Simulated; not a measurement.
A memory or back-end transistor wants light electrons for drive current and a wide gap for a vanishing off-current.

The reference row is SnO2. Temperature 400 K, k_BT = 0.03447 eV; N_c and N_v are scaled from 300 K as T^1.5.

Levels of theory: gap: HSE06, on its own or a semilocal cell; electron mass: PBEsol, conductivity mass at 300 K from full bands, harmonic mean over directions; N_c, N_v: PBEsol, full bands at 300 K; conduction minimum: r²SCAN, band path. Cells of the HSE06 gaps: the level's own relaxed cell for TeO2 (P2₁2₁2₁, oP12); its own cell for CdF2, SnF3 (Fm-3m, cF32), KZnF3; the r²SCAN cell for SnO2. Band-transport values of all rows: cell and atoms relaxed with PBEsol.

Runs started from generated or typed cells of the structure named: SnO2 (for some of its values). Whether these are the forms stable at ambient conditions was not checked: SnF3 (Fm-3m, cF32). No claim is made that these are known or stable phases: TeO2 (P2₁2₁2₁, oP12). Spin–orbit coupling is left out unless named; in separate runs it moves the gap by TeO2 (P2₁2₁2₁, oP12) −0.13 eV (r²SCAN); it moves the gap of CdF2, SnO2, SnF3 (Fm-3m, cF32) by under 0.05 eV.

| crystal | E_g (eV) | electron mass (mₑ) | N_c (cm⁻³) | N_v (cm⁻³) | conduction minimum |
|---|---|---|---|---|---|
| TeO2 (P2₁2₁2₁, oP12) | 4.25 | 0.64 | 5.5e19 | 3.3e20 | off the symmetry points ×4 |
| CdF2 (fluorite) | 5.14 | 0.38 | 6.1e18 | 9.5e20 | Γ |
| SnO2 (rutile), reference | 2.84 | 0.19 | 1.9e18 | 4.7e19 | Γ |
| SnF3 (Fm-3m, cF32) | 4.33 | 0.49 | 3.8e19 | 5.5e20 | L ×4 |
| KZnF3 (cubic perovskite) | 6.28 | 0.45 | 7.9e18 | 5.8e20 | Γ |

Definitions used: v = √(2k_BT/πm) = 3.346×10⁷ cm/s × √(k_BT/m), k_BT in eV and m in mₑ; log₁₀ n_i = ½ log₁₀(N_c N_v) + 1.5 log₁₀(T/300) − E_g/(2k_BT ln 10); relative velocity = v/v_ref.

**Question.** From the table, find injection velocity, log n_i and relative velocity for SnF3 (Fm-3m, cF32).

**Answer.** 
v = 3.346 × √(0.03447/0.49) = 0.887 × 10⁷ cm/s; log n_i: ½ log₁₀(3.8e19 × 5.5e20) + 1.5 log₁₀(400/300) − 4.33/(2 × 0.03447 × 2.3026) = −6.9; relative velocity: 0.887/1.425 = 0.62.

**Question.** Put the candidates in order of relative velocity, highest first.

**Answer.** The same steps for every row:

| crystal | injection velocity (10⁷ cm/s) | log₁₀ n_i (cm⁻³) | velocity (relative) |
|---|---|---|---|
| TeO2 (P2₁2₁2₁, oP12) | 0.777 | −6.5 | 0.55 |
| CdF2 (fluorite) | 1.008 | −12.3 | 0.71 |
| SnO2 (rutile), reference | 1.425 | 1.3 | 1.00 |
| SnF3 (Fm-3m, cF32) | 0.887 | −6.9 | 0.62 |
| KZnF3 (cubic perovskite) | 0.926 | −19.5 | 0.65 |

In order of relative velocity, highest first: SnO2 (1.00 ± 0.13), CdF2 (0.71 ± 0.088) ≈ KZnF3 (0.65 ± 0.081) ≈ SnF3 (Fm-3m, cF32) (0.62 ± 0.078) ≈ TeO2 (P2₁2₁2₁, oP12) (0.55 ± 0.068). The ± follows from allowances picked for this note (electron mass 25 %), carried to first order and added in quadrature, each row's own inputs moving alone; ≈ joins neighbours closer than their two ± added in quadrature. On this figure 0 of 4 candidates do clearly better than the reference.

Where spin–orbit coupling would split a band off the valence top, as in tetrahedral arsenides, selenides and heavier, N_v without it runs high. Real off-currents are set by defects, contacts and tunnelling long before the intrinsic limit. HSE06 gaps come from coarse meshes and special points. Where several phases of a formula are at hand, those over 0.1 eV/atom above the lowest were not drawn (by r²SCAN where it compared them, else by the largest value; a layered or molecular lowest phase counts only with a dispersion term); other phases could lie lower still. Crystals of Pb, Bi, Tl or Hg, those whose gap spin–orbit coupling moves by over 0.3 eV, and those of Te, I or Sb with no such test at hand were not drawn. Values belong to the structures named, which need not be the stable ones; other polymorphs differ. The rows are a sample and no shortlist: familiar crystals first, some related and some not, whatever their agreement with measurement; tables with many equal figures were not kept. Limits of the draw: gap of 0.5 to 6.5 eV, mass under 1.5 mₑ; for masses, a gap over 0.5 eV at their level and directions within a factor of 2; no unfamiliar magnets, and cubic perovskites only if shown or known to be stable. As a rule kept out of such tables: 4f compounds, open-shell compounds run without a Hubbard term, cells found unstable in the tests at hand, cells close to a higher symmetry, and runs set to a pressure or over 12 % in volume from the crystal's fullest run.
